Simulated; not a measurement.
The relaxed structure here is a generated cell of WS2: the first start was made by placing the elements on the sites of a structure type, and the end was not matched to a known phase here, so it may be hypothetical. Known forms of WS2 include space group No. 194.

The end point of a relaxation of WS2. All values below come from PBE (plane waves to 420 eV, PAW, scalar-relativistic).

```
CELL_PARAMETERS angstrom
      0.00000     5.13532     5.13532
      5.13532     0.00000     5.13532
      5.13532     5.13532     0.00000
ATOMIC_POSITIONS crystal
  S  0.12500 0.12500 0.12500
  S  0.62500 0.12500 0.12500
  S  0.12500 0.62500 0.12500
  S  0.12500 0.12500 0.62500
  W  0.25000 0.25000 0.25000
  W  0.00000 0.00000 0.00000
```

Question: Find the space group and the Wyckoff positions (tolerance 0.01 Å).

Answer: Space group Fd-3m, origin choice 1 (No. 227); a = 10.2706 Å, b = 10.2706 Å, c = 10.2706 Å, α = 90.00°, β = 90.00°, γ = 90.00°

```csv
atom,site,symmetry,x,y,z
S,16d,.-3m,0.6250,0.6250,0.6250
W,8b,-43m,0.5000,0.5000,0.5000
```

S on 16c and W on 8a describe the same structure with the origin shifted by half the cell's body diagonal. This is the AFLOW prototype A2B_cF24_227_c_a (C9, as in SiO2).

Question: Give the shortest distances between elements (the closest pairs, up to four, under 3.6 Å).

Answer: S–W 2.22 Å.

```yaml
volume_per_atom: 45.14 Å³
density: 3.04 g/cm³
band_gap: no gap (metallic)
Density of states at the Fermi level: about 0.40 states/eV/atom (0.05 eV Fermi–Dirac broadening, 8×8×8 k-mesh)
```

The calculation was run without spin polarisation, so it does not rule out a magnetic state.

The run could not lower the symmetry of its start; a shaken copy of this end point relaxes with PBE to C2 (No. 5), 0.11 eV/atom lower.
